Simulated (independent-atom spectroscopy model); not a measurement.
# Li₆ZnO₄: photoelectron survey

Material: Li₆ZnO₄, density 2.937 g/cm³ (from a DFT-relaxed cell). Peak areas are calculated for a homogeneous solid (computed cross sections, dipole angular factors, TPP-2M paths, tabulated binding energies of the elements, no chemical shifts). The TPP-2M gap parameter is set to 0, which shortens the paths if the solid is an insulator. At this photon energy non-dipole terms are ignored and TPP-2M is extrapolated. Listed are full shells bound by more than 14 eV, with kinetic energy above 150 eV and area above 1 % of the strongest (a doublet is listed only if both partners pass the cuts on binding and kinetic energy, and then whole if its stronger partner passes 1 %); Auger lines and the 2s levels of N, O and F are left out, and shallow levels are bands in real solids.

Conditions: photon energy 5414.7 eV, 90° between source and analyser.

```tsv
binding energy (eV)	assignment	relative intensity
54.7	Li 1s	1.3
88.6	Zn 3p3/2	11.2
91.4	Zn 3p1/2	6.0
139.8	Zn 3s	17.8
532.0	O 1s	62.1
1021.8	Zn 2p3/2	78.7
1044.9	Zn 2p1/2	42.1
1196.2	Zn 2s	100.0
```

Question: How do the shares of the listed intensity compare with the atomic fractions?

Answer: Zn: 80.1 % of the intensity, 9.1 % of the atoms; O: 19.5 % of the intensity, 36.4 % of the atoms; Li: 0.4 % of the intensity, 54.5 % of the atoms. Subshell cross sections and mean free paths differ from peak to peak.
